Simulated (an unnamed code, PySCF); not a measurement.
A molecule has these computed properties:

```
Property                                                                                                                                                     Result
---------------------------------------------------------------------------------------------------------------------------------------------------  --------------
dipole moment (ωB97X/def2-TZVPD, PySCF; gas phase, geometry PBE-D3(BJ)/def2-SVP)                                                                             0.95 D
atomisation energy De (CCSD(T)/CBS(cc-pV(Q+d)Z,cc-pV(5+d)Z), the unnamed code; geometry B3LYP-D3(BJ)/def2-TZVP (unnamed code). Frozen core, no spin-orbit coupling)  375.4 kcal/mol
orbital gap (ωB97X/def2-TZVPD, PySCF; gas phase, geometry B3LYP-D3(BJ)/def2-SVP)                                                                           13.18 eV
highest occupied level (PBE/def2-TZVPD, PySCF; gas phase, geometry PBE-D3(BJ)/def2-SVP)                                                                    -8.03 eV
highest occupied level (ωB97X/def2-TZVPD, PySCF; gas phase, geometry PBE-D3(BJ)/def2-SVP)                                                                 -11.86 eV
orbital gap (ωB97X/def2-TZVPD, PySCF; gas phase, geometry PBE-D3(BJ)/def2-SVP)                                                                             13.15 eV
mean static polarisability (ωB97X/def2-TZVPD, PySCF; gas phase, geometry PBE-D3(BJ)/def2-SVP)                                                            66.2 bohr³
mean static polarisability (PBE/def2-TZVPD, PySCF; gas phase, geometry PBE-D3(BJ)/def2-SVP)                                                              69.8 bohr³
highest occupied level (ωB97X/def2-TZVPD, PySCF; gas phase, geometry B3LYP-D3(BJ)/def2-SVP)                                                               -11.85 eV
```

Problem. Which substance is it?
(A) HOSi+ (SMILES O=[SiH], charge +1)
(B) Cl2OV+ (SMILES [O]=[V+]([Cl])[Cl])
(C) H3Si (SMILES [SiH3], multiplicity 2)
(D) HCl3Si (SMILES Cl[SiH](Cl)Cl)

Solution. D, HCl3Si (SMILES Cl[SiH](Cl)Cl). The others differ: HOSi+ (SMILES O=[SiH], charge +1) has mean static polarisability 22.6 bohr³ (PBE/def2-TZVPD, PySCF; gas phase, geometry PBE0-D3(BJ)/def2-TZVPD) and highest occupied level -15.84 eV (PBE/def2-TZVPD, PySCF; gas phase, geometry PBE0-D3(BJ)/def2-TZVPD); Cl2OV+ (SMILES [O]=[V+]([Cl])[Cl]) has highest occupied level -13.96 eV (PBE/def2-TZVPD, PySCF; gas phase, geometry PBE0-D3(BJ)/def2-SVP) and mean static polarisability 56.9 bohr³ (PBE/def2-TZVPD, PySCF; gas phase, geometry PBE0-D3(BJ)/def2-SVP); H3Si (SMILES [SiH3], multiplicity 2) has dipole moment 0.01 D (ωB97X/def2-TZVPD, PySCF; gas phase, geometry B3LYP-D3(BJ)/def2-TZVPD) and mean static polarisability 35.8 bohr³ (PBE/def2-TZVPD, PySCF; gas phase, geometry B3LYP-D3(BJ)/def2-TZVPD).

The unnamed code is a program for electronic structure.
